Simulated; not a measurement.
One starting cell of TaC (a generated trial cell of TaC in the FeSi structure type) was relaxed twice with the program (plane waves, PAW, scalar-relativistic): with PBEsol at 420 eV and with PBE at 420 eV. The PBEsol result:

```
CELL_PARAMETERS angstrom
      0.00000     2.22001     2.22001
      2.22001     0.00000     2.22001
      2.22001     2.22001     0.00000
ATOMIC_POSITIONS crystal
  Ta 0.00000 0.00000 0.00000
  C  0.50000 0.50000 0.50000
```

```json
[
 {"quantity": "space group", "PBEsol": "Fm-3m", "PBE": "Fm-3m"},
 {"quantity": "volume (Å³/atom)", "PBEsol": "10.94", "PBE": "?"},
 {"quantity": "a (Å)", "PBEsol": "4.440", "PBE": "?"},
 {"quantity": "gap (eV, no spin-orbit coupling)", "PBEsol": "0.00", "PBE": "?"}
]
```

### Question
What does PBE give for the same quantities?

### Answer

- volume (Å³/atom), PBE: 11.21
- a (Å), PBE: 4.476
- gap (eV, no spin-orbit coupling), PBE: 0.00

Both levels end in the same structure; PBE's volume is 2.4 % larger. Neither column is exact.

No spin polarisation in the result. The relaxed primitive cell holds an odd number of electrons. A magnetic state may lie lower.

The run could not lose the symmetry of its start; a randomly shaken copy of 4 atoms returns to this structure.

The program is a first-principles code.
